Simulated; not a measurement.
## CdTe: computed property card

CdTe:
```yaml
crystal:
  lattice:
    - [4.58321, 0.00000, 0.00000]
    - [-2.29161, 3.96918, 0.00000]
    - [0.00000, 0.00000, 7.51494]
  atoms:
    - { symbol: Cd, position: [0.33333, 0.66667, 0.00028] }
    - { symbol: Cd, position: [0.66667, 0.33333, 0.50028] }
    - { symbol: Te, position: [0.33333, 0.66667, 0.37472] }
    - { symbol: Te, position: [0.66667, 0.33333, 0.87472] }
```

Space group P6_3mc (No. 186), wurtzite; conventional cell a = 4.5832 Å, b = 4.5832 Å, c = 7.5149 Å, α = 90.00°, β = 90.00°, γ = 120.00°.

Method: plane-wave PAW PBEsol. Structure relaxed to zero pressure with the same functional. Other levels are named where they apply.

### Cell and energy

```
Item                                                          Result
-----------------------------------------------------  -------------
Volume per atom                                             34.18 Å³
Density                                                   5.83 g/cm³
Formation energy from the elements (no fitted shifts)  -0.38 eV/atom
```

### Electronic structure

```
Item                                                                              Value
--------------------------------------------  -----------------------------------------
Band gap                                                               0.69 eV (direct)
Valence-band maximum                                                               at Γ
Conduction-band minimum                                                            at Γ
Electron effective mass                       0.056, 0.061, 0.061 mₑ (principal values)
Hole effective mass, band 1 of 2 at the edge              1.2 along x, 1.2 along z (mₑ)
Hole effective mass, band 2 of 2 at the edge            0.061 along x, 1.2 along z (mₑ)
```

The workflow started from a Materials Project entry (that database holds measured and hypothetical structures alike); the Crystallography Open Database copy checked does not list it. It is not the phase usual at ambient conditions (space group No. 216). The cell was relaxed with PBEsol under the symmetry of its start; whether a distortion lowers the energy is not shown. The references are the lowest solids computed at this level, not always the standard phases. Spin–orbit coupling is left out wherever it is not named.

Potentials: the later of the program's two PAW sets.
